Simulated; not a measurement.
# Is this TaGe3 stable against decomposition?

Level of theory: DFT PBE, scalar-relativistic, plane waves, PAW. All cells share a 420 eV cutoff and Γ-centred k meshes spaced at most about 0.3 Å⁻¹ (about 0.25 or finer for metals, 2π included). No spin polarisation.

Formation energies are uncorrected and refer to the elements' standard structures at the same level.

All energies are static (0 K, no zero-point motion). Spin–orbit coupling, which can matter for Ta, is left out.

The competitors are the elements and 3 reference phases of this chemical system (from databases or known types: Ta3Ge, Ta5Ge3, TaGe2), relaxed at the same level; other known phases may be missing.

The candidate was reached from: HgPb3 type (P4/mmm).

```
CELL_PARAMETERS angstrom
3.56608 0.00000 0.00000
0.00000 3.56608 0.00000
0.00000 0.00000 5.42253
ATOMIC_POSITIONS crystal
Ta 0.00000 0.00000 0.00000
Ge 0.50000 0.50000 0.24621
Ge 0.50000 0.50000 0.75379
Ge 0.00000 0.00000 0.50000
```

Q: Into what would it decompose?

A: Its formation energy is 0.054 eV/atom. The lowest competing mixture at this composition is this:

| phase | space group | source | share of atoms | ΔE_f (eV/atom) |
| --- | --- | --- | --- | --- |
| Ge | - | element | 0.2500 | -0.0032 |
| TaGe2 | P6_222 (No. 180) | COD | 0.7500 | -0.222 |

The lowest database cell of Ge (-0.0032) lies slightly below the reference, hence the non-zero entry.

The mixture lies at -0.167 eV/atom, and the candidate lies 0.22 eV/atom above it. The candidate matches no cell in the subsets of the Crystallography Open Database and the Materials Project at hand. The margin is far too high for a likely synthesis.
